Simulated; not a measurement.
With PBE (plane waves, PAW), Sc in the dhcp (α-La type) structure (P6_3/mmc) relaxes to a = 3.291 Å, c = 10.503 Å. Sc on 2a has 12 nearest neighbours from 3.24 Å (cuboctahedral); Sc on 2c has 12 nearest neighbours from 3.24 Å (anticuboctahedral).

Electronic character: metallic (no gap).

An equation-of-state fit gives a bulk modulus of 52.2 GPa.

The start of the workflow was typed in or built on a structure type. Its sites differ from those of the usual phase in this space group: another stacking or structure type. The cell was relaxed with PBE under the symmetry of its start; its stability against distortions is not shown here. The run is not spin-polarised. Axis ratios of metals converge slowly with the k-mesh, so a and c are less sure than the volume.

Potentials: the earlier of the program's two PAW sets.
